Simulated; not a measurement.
Ni3O4:
```yaml
crystal:
  lattice:
    - [0.00000, 4.05749, 4.05749]
    - [4.05749, 0.00000, 4.05749]
    - [4.05749, 4.05749, 0.00000]
  atoms:
    - { symbol: Ni, position: [0.12500, 0.12500, 0.62500] }
    - { symbol: Ni, position: [0.12500, 0.62500, 0.12500] }
    - { symbol: Ni, position: [0.12500, 0.12500, 0.12500] }
    - { symbol: Ni, position: [0.62500, 0.12500, 0.12500] }
    - { symbol: Ni, position: [0.75000, 0.75000, 0.75000] }
    - { symbol: Ni, position: [0.50000, 0.50000, 0.50000] }
    - { symbol: O, position: [0.36671, 0.36671, 0.36671] }
    - { symbol: O, position: [0.35014, 0.88329, 0.88329] }
    - { symbol: O, position: [0.36671, 0.36671, 0.89986] }
    - { symbol: O, position: [0.88329, 0.35014, 0.88329] }
    - { symbol: O, position: [0.89986, 0.36671, 0.36671] }
    - { symbol: O, position: [0.88329, 0.88329, 0.88329] }
    - { symbol: O, position: [0.36671, 0.89986, 0.36671] }
    - { symbol: O, position: [0.88329, 0.88329, 0.35014] }
```
The run is spin-polarised; directions of the spins, atom by atom: ↑ ↑ ↑ ↑ ↓ ↓ 0 0 0 0 0 0 0 0.

Relaxed with r²SCAN. Special points in fractions of this cell's reciprocal vectors: Γ (0.000, 0.000, 0.000); X (0.500, 0.000, 0.500); U (0.625, 0.250, 0.625); K (0.375, 0.375, 0.750); L (0.500, 0.500, 0.500); W (0.500, 0.250, 0.750).

Q: List the band energies nearest the Fermi level at these points for DFT-r²SCAN with PAW potentials.

A: In eV from the Fermi level; about four levels below and three above (degenerate sets whole), none deeper than 8.9 eV; points with the same levels are listed once.

| k | below | above |
|---|---|---|
| Γ ↑ | -1.74 -1.74 -1.44 -1.44 -1.44 | 0.32 0.32 0.32 |
| X ↑ | -0.93 -0.93 -0.74 -0.74 | 0.47 0.47 0.59 0.59 |
| U ↑ | -0.84 -0.72 -0.58 -0.57 | 0.02 0.24 0.58 |
| L ↑ | -0.57 -0.57 0.00 0.00 | 0.03 0.30 0.44 |
| W ↑ | -0.37 -0.37 -0.05 -0.05 | 0.65 0.65 0.92 0.92 |
| Γ ↓ | -1.34 -1.34 -1.34 -1.26 -1.26 -1.26 | 2.42 2.42 2.42 2.43 2.43 2.43 |
| X ↓ | -0.95 -0.95 -0.89 -0.89 | 1.57 1.57 1.82 1.82 |
| U ↓ | -1.08 -1.02 -0.98 -0.84 | 1.76 1.80 1.92 1.92 |
| L ↓ | -1.24 -1.24 -1.18 -1.18 -1.09 | 2.05 2.14 2.14 |
| W ↓ | -1.03 -1.03 -0.89 -0.89 | 1.82 1.82 1.94 1.94 |

Space group Fd-3m. The start of the workflow was typed in or built on a structure type; neither database checked (COD, Materials Project) lists it. Whether it is the stable phase at ambient conditions was not checked. The cell was relaxed with r²SCAN under the symmetry of its start, which the spin order keeps; whether a distortion lowers the energy is not shown. The final state is a compensated ferrimagnet (opposed, unequal moments on two kinds of Ni site cancel to zero only together with small induced moments on O, of about -0.13 μB each; the two spins have different bands), chosen from 3 collinear starts compared on coarse meshes (ties went to the first, and starts can fall back to one state), not a proven ground state. Other orbital occupations within this spin state were not tried. No Hubbard U is applied. The compound may be a true metal, but semilocal functionals without U, or a wrong spin order, can also close a gap.

Potentials: the earlier of the program's two PAW sets. The files were generated under PBE; for other functionals the program regenerates the frozen cores, and for LDA and PBEsol the local potential too.
